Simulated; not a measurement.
HfC:
```yaml
crystal:
  lattice:
    - [0.00000, 2.30339, 2.30339]
    - [2.30339, 0.00000, 2.30339]
    - [2.30339, 2.30339, 0.00000]
  atoms:
    - { symbol: Hf, position: [0.00000, 0.00000, 0.00000] }
    - { symbol: C, position: [0.50000, 0.50000, 0.50000] }
```

Relaxed with PBEsol. Special points in fractions of this cell's reciprocal vectors: Γ (0.000, 0.000, 0.000); X (0.500, 0.000, 0.500); U (0.625, 0.250, 0.625); K (0.375, 0.375, 0.750); L (0.500, 0.500, 0.500); W (0.500, 0.250, 0.750).

### Question
List the band energies nearest the Fermi level at these points for plane-wave PAW PBEsol with spin–orbit coupling.

### Answer
In eV from the Fermi level; about four levels below and three above (degenerate sets whole), none deeper than 8.9 eV; points with the same levels are listed once.

```json
[
 {"k": "Γ", "below": "–", "above": "0.83 0.83 1.02 1.02 1.02 1.02"},
 {"k": "X", "below": "-2.08 -2.08 -0.31 -0.31", "above": "0.05 0.05 5.29 5.29"},
 {"k": "U", "below": "-2.89 -2.89 -1.77 -1.77", "above": "1.45 1.45 5.73 5.73"},
 {"k": "L", "below": "-3.30 -3.30 -3.21 -3.21", "above": "5.25 5.25 5.26 5.26"},
 {"k": "W", "below": "-3.19 -3.19 -2.62 -2.62", "above": "3.57 3.57 3.62 3.62"}
]
```

Space group Fm-3m (rock salt). Symmetry was held in the PBEsol relaxation. The run is not spin-polarised.

Potentials: the earlier of the program's two PAW sets. The files were generated under PBE; for other functionals the program regenerates the frozen cores, and for LDA and PBEsol the local potential too.
